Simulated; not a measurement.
A starting guess for SnTe:

```xyz
2
Lattice="0.0000 3.0812 3.0812 3.0812 0.0000 3.0812 3.0812 3.0812 0.0000" Properties=species:S:1:pos:R:3 pbc="T T T"
Te     0.0000     0.0000     0.0000
Sn     3.0812     3.0812     3.0812
```

What pressure does plane-wave PAW PBEsol find here?

3.2 GPa.

Cell and atoms are relaxed under the start's symmetry. What changes?

The volume grows by 6.0 % and the energy changes by -17 meV/atom; space group Fm-3m. Structure at the end of this first relaxation, on a coarse k-mesh:
```xyz
2
Lattice="0.0000 3.1421 3.1421 3.1421 0.0000 3.1421 3.1421 3.1421 0.0000" Properties=species:S:1:pos:R:3 pbc="T T T"
Te     0.0000     0.0000     0.0000
Sn     3.1421     3.1421     3.1421
```

Symmetry was held in the PBEsol relaxation. Spin–orbit coupling is left out wherever it is not named.

Potentials: the later of the program's two PAW sets.
